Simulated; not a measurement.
Strain response of Ti$_{2}$Zn

Level of theory: DFT PBEsol, scalar-relativistic, plane waves, PAW. (420 eV cutoff, 12×12×4 k-mesh, Gaussian smearing of 0.10 eV, no spin polarisation)

Reference structure (relaxed):

```
Ti Zn
1.0
     2.96476    0.00000    0.00000
     0.00000    2.96476    0.00000
     0.00000    0.00000   10.70782
Ti Zn
4 2
Cartesian
  1.4824 1.4824 1.7540
  0.0000 0.0000 3.5999
  0.0000 0.0000 7.1080
  1.4824 1.4824 8.9538
  0.0000 0.0000 0.0000
  1.4824 1.4824 5.3539
```

Deformation: all cell vectors scaled alike, the atoms relaxed, all within the symmetry that the strain leaves. Energies are extrapolated to zero smearing.

```
strain (%)  ΔE (meV/atom) a (Å) b (Å) c (Å)
      -3.0           53.8  2.876  2.876  10.387
      -2.0           23.2  2.905  2.905  10.494
      -1.0            5.6  2.935  2.935  10.601
      +0.0            0.0  2.965  2.965  10.708
      +1.0            5.3  2.994  2.994  10.815
      +2.0           20.4  3.024  3.024  10.922
      +3.0           44.5  3.054  3.054  11.029
```

Question: What stiffness (1/V) d²E/dε² at zero strain does a cubic fit over all points give?

Answer: A cubic fit gives (1/V) d²E/dε² = 1116 GPa at zero strain (nine times the bulk modulus at fixed shape).

Wall times with 6 atoms in the input, where recorded: PBEsol single point, 13 s; PBEsol relaxation (6 runs), 28 to 42 s each. They ran on one thread (processor not recorded). The times give a sense of scale, and aren't a controlled comparison. The program was a development build.
